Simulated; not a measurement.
AlN:
Space group P6₃mc (No. 186); a = 3.095 Å, b = 3.095 Å, c = 10.020 Å, α = 90.00°, β = 90.00°, γ = 120.00°

```
atom  site  symmetry       x       y       z
----  ----  --------  ------  ------  ------
Al      2a       3m.  0.0000  0.0000  0.0015
Al      2b       3m.  0.3333  0.6667  0.2503
N       2a       3m.  0.0000  0.0000  0.3119
N       2b       3m.  0.3333  0.6667  0.0619
```

Relaxed at zero pressure with HSE06 in a plane-wave PAW code.

Problem. The volume is lowered by 3 % and shape and atoms relax at that volume. What pressure results, and how do the axes share the change?

Solution. 6.8 GPa; a -1.0 %, b -1.0 %, c -1.1 %; the energy rises by 6 meV/atom.

Problem. The gap sampled on the k-mesh is 5.31 eV before. And after?

Solution. 5.36 eV.

Problem. Give the new structure.

Solution. 
Space group P6₃mc (No. 186); a = b = 3.064 Å, c = 9.914 Å, α = β = 90.00°, γ = 120.00°

```
atom  site  symmetry       x       y       z
----  ----  --------  ------  ------  ------
Al      2a       3m.  0.0000  0.0000  0.0015
Al      2b       3m.  0.3333  0.6667  0.2504
N       2a       3m.  0.0000  0.0000  0.3119
N       2b       3m.  0.3333  0.6667  0.0619
```

The phase is kept; no other phase was compared at this pressure.

Space group P6_3mc. A made-up cell: these elements were put on the sites of a structure type. Its sites differ from those of the usual phase in this space group: another stacking or structure type. Symmetry was held in the HSE06 relaxation; whether a distortion lowers the energy is not shown.

Potentials: the later of the program's two PAW sets.
